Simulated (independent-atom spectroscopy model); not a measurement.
## X-ray reflectivity of C / SrTiO₃

Simulated: specular X-ray reflectivity by Parratt recursion with Névot-Croce roughness and Henke factors; no beam divergence or background; θ is the grazing angle of incidence, not 2θ. Photon energy 8047.8 eV; layers from the top.

```tsv
layer	density (g/cm³)	thickness (nm)	roughness of its top (nm)
C	2.09	2.67	0.89
SrTiO₃	5.12	substrate	0.31
```

(θ (°), log₁₀ R): (0.100, -0.01), (0.150, -0.01), (0.200, -0.02), (0.250, -0.04), (0.300, -0.12), (0.350, -0.90), (0.400, -1.42), (0.450, -1.81), (0.500, -2.15), (0.550, -2.47), (0.600, -2.77), (0.650, -3.06), (0.700, -3.33), (0.750, -3.58), (0.800, -3.79), (0.850, -3.93), (0.900, -4.01), (0.950, -4.05), (1.000, -4.07), (1.050, -4.08), (1.100, -4.10), (1.150, -4.12), (1.200, -4.16), (1.250, -4.20), (1.300, -4.24), (1.350, -4.29), (1.400, -4.35), (1.450, -4.42), (1.500, -4.48), (1.550, -4.55), (1.600, -4.63), (1.650, -4.70), (1.700, -4.78), (1.750, -4.86), (1.800, -4.93), (1.850, -5.01), (1.900, -5.09), (1.950, -5.16), (2.000, -5.23), (2.050, -5.30), (2.100, -5.37), (2.150, -5.43), (2.200, -5.50), (2.250, -5.56), (2.300, -5.61), (2.350, -5.67), (2.400, -5.73), (2.450, -5.78), (2.500, -5.84), (2.550, -5.89)

The reflectivity stays below one half from 0.35° on. Away from its ends the grid shows no minima deeper than 0.02 in log₁₀ R, and log₁₀ R is -5.9 at 2.55°.
